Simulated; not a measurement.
From formation energies to a reaction energy: BiSe3

Method: DFT PBE, scalar-relativistic, plane waves, PAW. Settings: cutoff 420 eV, Γ-centred meshes spaced at most about 0.3 Å⁻¹, and about 0.25 Å⁻¹ or finer for metals (2π included), Gaussian smearing. No spin polarisation.

Formation energies are uncorrected and refer to the elements' standard structures at the same level.

Temperature and zero-point effects are left out. No dispersion correction is applied, so the spacing and binding between layers, chains or molecules are poorly described (Bi2Se3 R-3m). These runs have no spin–orbit coupling, which can matter for Bi. In BiSe3 Fm-3m an odd number of electrons in the primitive cell allows no gap without spin; a larger cell or a magnetic state could open one. The reference form of Se is held partly by dispersion forces, which this level lacks.

A trial structure of BiSe3 (reached from: random cell; relaxed: space group Fm-3m (No. 225), a = 7.197 Å) has a formation energy of 0.250 eV/atom. At its composition the lowest mixture among the elements and 7 reference phases computed alike (others may be missing) consists of these:

| phase | source | ΔE_f (eV/atom) |
| --- | --- | --- |
| Se (solid) | element | 0.000 |
| Bi2Se3 (R-3m) | Materials Project | -0.392 |

Problem. Write the balanced decomposition and find its energy per atom, per formula unit and per mole of formula units.

Solution. Balancing Bi and Se gives 2 BiSe3 → 3 Se + Bi2Se3. The left side holds 8 atoms, and the products take 3/8 (Se) and 5/8 (Bi2Se3) of them. The mixture therefore lies at 3/8 × (0.000) + 5/8 × (-0.392) = -0.245 eV/atom. The reaction energy is -0.245 − (0.250) = -0.495 eV/atom. Times 4 atoms that is -1.980 eV per BiSe3, and times 96.485 it is -191 kJ per mole of BiSe3. Decomposition is downhill, so the trial structure is unstable against this mixture.
